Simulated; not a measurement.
A starting guess for CdSe:

```
CELL_PARAMETERS angstrom
      4.01492     0.00000     0.00000
      0.00000     4.01492     0.00000
      0.00000     0.00000     7.06951
ATOMIC_POSITIONS crystal
  Cd 0.00000 0.50000 0.00000
  Cd 0.50000 0.00000 0.50000
  Se 0.00000 0.00000 0.25000
  Se 0.00000 0.00000 0.75000
```

### Question
What pressure does the unnamed program at the PBE level (PAW) find here?

### Answer
4.1 GPa.

### Question
Cell and atoms are relaxed under the start's symmetry. What changes?

### Answer
The volume grows by 8.4 % and the energy changes by -32 meV/atom; space group P4_2/mmc. Structure at the end of this first relaxation, on a coarse k-mesh:
```
CELL_PARAMETERS angstrom
      4.09933     0.00000     0.00000
      0.00000     4.09933     0.00000
      0.00000     0.00000     7.34768
ATOMIC_POSITIONS crystal
  Cd 0.00000 0.50000 0.00000
  Cd 0.50000 0.00000 0.50000
  Se 0.00000 0.00000 0.25000
  Se 0.00000 0.00000 0.75000
```

A made-up cell: these elements were put on the sites of a structure type; neither database checked (COD, Materials Project) lists it. It is not the phase usual at ambient conditions (space group No. 186, 216). The cell was relaxed with PBE under the symmetry of its start; its stability against distortions is not shown here.

Potentials: the later of the program's two PAW sets.
